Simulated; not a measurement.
PtC in space group P-6m2 (No. 187; Pt on 1a, C on 1d) at seven volumes, the unnamed program at the PBEsol level (PAW), shape and atoms relaxed at each. One row is withheld.

```tsv
V (Å³/atom)	P (GPa)
9.968	33.43
10.297	20.30
10.626	9.24
10.954	0.00
11.283	-7.55
11.611	-13.76
11.940	?
```

Problem. Fit the shown pressures and predict the withheld one.

Solution. P = (3/2)B₀(x^(7/2) − x^(5/2))[1 + (3/4)(B′ − 4)(x − 1)] with x = (V₀/V)^(2/3). Least squares on the six rows gives V₀ = 10.957 Å³/atom, B₀ = 277 GPa, B′ = 5.17. At V = 11.940, x = 0.9443 and P = -19.06 GPa. The run itself gave -18.95 GPa.

The start of the workflow was typed in or built on a structure type; neither database checked (COD, Materials Project) lists it. Its standing as an ambient phase is unchecked. Symmetry was held in the PBEsol relaxation. At this level the phase is dynamically unstable (imaginary phonons). No spin polarisation was allowed. Its formation energy is positive at this level, so the cell may be metastable or incomplete. Scalar-relativistic: spin–orbit coupling is off unless named, which matters more the heavier the elements.

Potentials: the earlier of the program's two PAW sets. The files were generated under PBE; for other functionals the program regenerates the frozen cores, and for LDA and PBEsol the local potential too.
